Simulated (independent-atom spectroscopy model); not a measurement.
**X-ray reflectivity of CuO / SiC / VO₂ / Pd / MgO**

Simulated: specular X-ray reflectivity by Parratt recursion with Névot-Croce roughness and Henke factors; no beam divergence or background; θ is the grazing angle of incidence, not 2θ. Photon energy 10000 eV; layers from the top.

```tsv
layer	density (g/cm³)	thickness (nm)	roughness of its top (nm)
CuO	6.17	2.57	0.12
SiC	3.2	17.1	0.44
VO₂	4	35.3	0.78
Pd	11.27	55.4	0.99
MgO	3.58	substrate	0.93
```

```
θ (°)  log₁₀ R
 0.06    -0.02
 0.07    -0.02
 0.08    -0.02
 0.09    -0.03
  0.1    -0.03
 0.11    -0.03
 0.12    -0.04
 0.13    -0.04
 0.14    -0.04
 0.15    -0.05
 0.16    -0.05
 0.17    -0.06
 0.18    -0.07
 0.19    -0.08
  0.2    -0.09
 0.21    -0.12
 0.22    -0.22
 0.23    -2.94
 0.24    -0.50
 0.25    -2.30
 0.26    -0.33
 0.27    -0.33
 0.28    -0.76
 0.29    -0.58
  0.3    -0.30
 0.31    -0.36
 0.32    -0.62
 0.33    -0.52
 0.34    -0.35
 0.35    -0.41
 0.36    -0.75
 0.37    -0.97
 0.38    -0.75
 0.39    -0.76
  0.4    -0.97
 0.41    -1.81
 0.42    -2.62
 0.43    -1.27
 0.44    -1.19
 0.45    -1.28
 0.46    -1.44
 0.47    -3.00
 0.48    -2.07
 0.49    -1.81
  0.5    -1.42
 0.51    -1.52
 0.52    -2.38
 0.53    -2.56
 0.54    -2.53
 0.55    -1.69
 0.56    -1.57
 0.57    -1.96
 0.58    -2.14
 0.59    -2.59
  0.6    -2.51
 0.61    -1.86
 0.62    -1.95
 0.63    -2.16
 0.64    -2.18
 0.65    -3.03
```

The reflectivity stays below one half from 0.31° on. Away from its ends the grid shows 9 minima deeper than 0.02 in log₁₀ R, and log₁₀ R is -3.0 at 0.65°. Above the critical angle this step would barely resolve the fastest fringes.
